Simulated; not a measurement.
TePd, first-principles data

TePd:
```xyz
2
Lattice="3.3923 0.0000 0.0000 0.0000 3.3923 0.0000 0.0000 0.0000 3.3923" Properties=species:S:1:pos:R:3 pbc="T T T"
Pd     0.0000     0.0000     0.0000
Te     1.6962     1.6962     1.6962
```

Space group Pm-3m (No. 221), CsCl type; conventional cell a = b = c = 3.3923 Å, α = β = γ = 90.00°.

Method: plane-wave PAW PBEsol. Structure relaxed to zero pressure with the same functional. Other levels are named where they apply.

**Cell and energy**

* **Volume per atom**: 19.52 Å³
* **Density**: 9.95 g/cm³
* **Formation energy from the elements (no fitted shifts)**: -0.14 eV/atom

**Electronic structure**

- Electronic character: metallic (no gap)
- Density of states at the Fermi level: 0.36 states/eV per atom (mean over ±0.08 eV)
- Gap with spin–orbit coupling: none (metallic)

**Mechanics**

Bulk modulus (Birch–Murnaghan fit): 121 GPa
Pressure derivative B′: 5.1
Elastic constants (relaxed ions, GPa): C11 = 135, C12 = 116, C44 = 36.0
Mechanical stability: stable (all eigenvalues of C positive)
Hill bulk and shear moduli: 122 and 21.4 GPa
Young's modulus: 60.7 GPa
Poisson's ratio: 0.42
Debye temperature from the elastic constants: 184 K

**Phonons**

- Highest zone-centre frequency: 8.3 meV
- Zone-centre stability: no imaginary mode at Γ

The cell is a constructed one: a structure type filled with these elements; neither database checked (COD, Materials Project) lists it. COD files the formula under space group No. 194, so this cell is another polymorph or a model. Whether it is the stable phase at ambient conditions was not checked. Symmetry was held in the PBEsol relaxation. No spin polarisation was allowed. As this level gives no gap, shear constants depend on the k-mesh and smearing (Fermi–Dirac, 0.1 eV here). As this level gives no gap, phonon frequencies hold no LO–TO term and depend on the k-mesh and smearing (Fermi–Dirac, 0.1 eV here). The references are the lowest solids computed at this level, not always the standard phases. Scalar-relativistic: spin–orbit coupling is off unless named, which matters more the heavier the elements.

Potentials: the earlier of the program's two PAW sets. The files were generated under PBE; for other functionals the program regenerates the frozen cores, and for LDA and PBEsol the local potential too.
